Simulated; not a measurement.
SiO2:
```cif
data_O16Si8
_chemical_formula_sum 'Si8 O16'
_space_group_name_H-M_alt 'Fd-3m :1'
_space_group_IT_number 227
_space_group_name_Hall 'F 4d 2 3 -1d'
_cell_length_a 7.37819
_cell_length_b 7.37819
_cell_length_c 7.37819
_cell_angle_alpha 90.000
_cell_angle_beta 90.000
_cell_angle_gamma 90.000
loop_
_atom_site_label
_atom_site_type_symbol
_atom_site_symmetry_multiplicity
_atom_site_Wyckoff_symbol
_atom_site_fract_x
_atom_site_fract_y
_atom_site_fract_z
_atom_site_occupancy
Si1 Si 8 a 0.00000 0.00000 0.00000 1
O1 O 16 c 0.12500 0.12500 0.12500 1
```
(The calculation used a cell of 6 atoms; values per cell refer to that cell.)

Relaxed with LDA.

Q: Give the optical modes at the zone centre with their infrared and Raman activity from DFPT, DFT-LDA with PAW potentials.

A: Transverse frequencies, without the LO–TO term; a row sums one degenerate level.

```tsv
ω (cm⁻¹)	degeneracy	IR ((D/Å)²/amu)	Raman (Å⁴/amu)	activity	symmetry
81i	3	0.00	0	silent	T2u
345	2	0.00	0	silent	Eu
413	3	27.81	0	IR	T1u
757	3	0.00	0.89	Raman	T2g
1138	3	102.30	0	IR	T1u
1206	1	0.00	0	silent	A2u
```

Q: How high does the top mode go among those that the LO–TO term moves?

A: 1291 cm⁻¹ for q along x.

This is a known high-temperature phase of the composition, computed here at zero pressure and temperature. Symmetry was held in the LDA relaxation. At this level the phase is dynamically unstable (imaginary phonons).

Potentials: the later of the program's two PAW sets.
